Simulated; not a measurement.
A starting guess for ScBRh₃:

```xyz
5
Lattice="4.0780 0.0000 0.0000 0.0000 4.0780 0.0000 0.0000 0.0000 4.0780" Properties=species:S:1:pos:R:3 pbc="T T T"
Sc     0.0000     0.0000     0.0000
Rh     0.0000     2.0390     2.0390
Rh     2.0390     0.0000     2.0390
Rh     2.0390     2.0390     0.0000
B      2.0390     2.0390     2.0390
```

Problem. What pressure does PBEsol (plane waves, PAW) find here?

Solution. -1.1 GPa.

Problem. Cell and atoms are relaxed under the start's symmetry. What changes?

Solution. The volume shrinks by 0.5 % and the energy changes by 0 meV/atom; space group Pm-3m. Structure at the end of this first relaxation, on a coarse k-mesh:
```xyz
5
Lattice="4.0709 0.0000 0.0000 0.0000 4.0709 0.0000 0.0000 0.0000 4.0709" Properties=species:S:1:pos:R:3 pbc="T T T"
Sc     0.0000     0.0000     0.0000
Rh     0.0000     2.0354     2.0354
Rh     2.0354     0.0000     2.0354
Rh     2.0354     2.0354     0.0000
B      2.0354     2.0354     2.0354
```

The workflow started from an entry of the Crystallography Open Database (COD). Whether it is the stable phase at ambient conditions was not checked. The PBEsol relaxation kept the symmetry of its start; whether a distortion lowers the energy is not shown. No spin polarisation was allowed.

Potentials: the later of the program's two PAW sets.
